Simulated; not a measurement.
HfS$_{2}$:
Space group P-3m1 (No. 164); a = b = 3.6373 Å, c = 5.9635 Å, α = β = 90.00°, γ = 120.00°

| atom | site | symmetry | x | y | z |
|---|---|---|---|---|---|
| Hf | 1a | -3m. | 0.0000 | 0.0000 | 0.0000 |
| S | 2d | 3m. | 0.3333 | 0.6667 | 0.2405 |

Relaxed with r²SCAN+D4.

Q: Decompose the optical modes at the zone centre into irreducible representations, and say which are infrared and Raman allowed.

A: Point group -3m: Γ_opt = A1g + A2u + Eg + Eu. Infrared: A2u, Eu. Raman: A1g, Eg.

Q: Assign frequencies (DFPT, the unnamed program at the r²SCAN+D4 level (PAW); without the LO–TO term).

A: Eu 156, Eg 264, A2u 309, A1g 333 cm⁻¹.

The cell was relaxed with r²SCAN+D4 under the symmetry of its start. The run is not spin-polarised. Scalar-relativistic: spin–orbit coupling is off unless named, which matters more the heavier the elements.

Potentials: the later of the program's two PAW sets.
